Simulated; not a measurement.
Relaxing one composition in several structure types shows which are competitive, which pressure would favour, and how volume and gap change with structure.

TiO2, anatase serves as the reference. The reference is the lowest phase computed, which need not be the stable form in nature.

Where the numbers come from: energy: r²SCAN, total energy at 0 K with the change to a 700 eV cutoff added (comparable within one formula alone); volume per atom: r²SCAN, relaxed cell; gap: r²SCAN.

Runs started from generated or typed cells: TiO2, anatase (from an anatase cell); TiO2, rutile (from a marcasite cell, which relaxed to rutile). No claim is made that these are known or stable phases: TiO2, Pnma oP12; TiO2, P2₁/c mP12. Dynamically unstable, with imaginary phonons beyond 50i cm⁻¹ at the level named: TiO2, rutile (PBE; real rutile is dynamically stable). Spin–orbit coupling is left out unless named.

The figures follow from the printed values by these rules: ΔE = E − E_ref; ΔV = V − V_ref; temperature scale ΔE/k_B = 11.605 K/meV × ΔE.

```tsv
crystal	E (eV/atom)	V (Å³/atom)	gap (eV)	ΔE (meV/atom)	ΔV (Å³/atom)	ΔE/k_B (K)
TiO2, Pnma oP12	−1215.380	16.37	3.56	67.0	4.97	780
TiO2, rutile	−1215.433	10.40	2.22	23.8	−1.00	280
TiO2, P2₁/c mP12	−1215.407	9.67	2.70	40.0	−1.73	460
TiO2, anatase, reference	−1215.447	11.40	2.53	0.0	0.00	0
```

A slip was made in one value of «ΔE (meV/atom)» and carried on. Locate it and redo the row.

The row of TiO2, rutile shows 23.8. From its own inputs, ΔE = 1000 × (−1215.433 − (−1215.447)) = 14.0 meV/atom. Carried on: ΔE/k_B: 11.605 × 14.0 = 160 K. The other rows agree with the rules.

With the correction: By ΔE (lowest first): TiO2, anatase (0.0 ± 5.0), TiO2, rutile (14.0 ± 5.0), TiO2, P2₁/c mP12 (40.0 ± 5.0), TiO2, Pnma oP12 (67.0 ± 5.0). The ± follows from allowances picked for this note (energy 0.004 eV/atom, 3 meV/atom on the figure itself), carried to first order and added in quadrature, each row's own inputs moving alone; ≈ joins neighbours closer than their two ± added in quadrature.

Vibrational free energy is left out, and phases that were not computed could lie lower. Rows are a sample of the computed phases of this formula. Limits of the draw: a spread of over 30 meV/atom, none over 0.9 eV/atom above the reference, within 8 meV/atom of the lowest or within 3 meV/atom of a neighbour. As a rule kept out of such tables: 4f compounds, open-shell compounds run without a Hubbard term, cells close to a higher symmetry, and runs set to a pressure or over 12 % in volume from the crystal's fullest run.
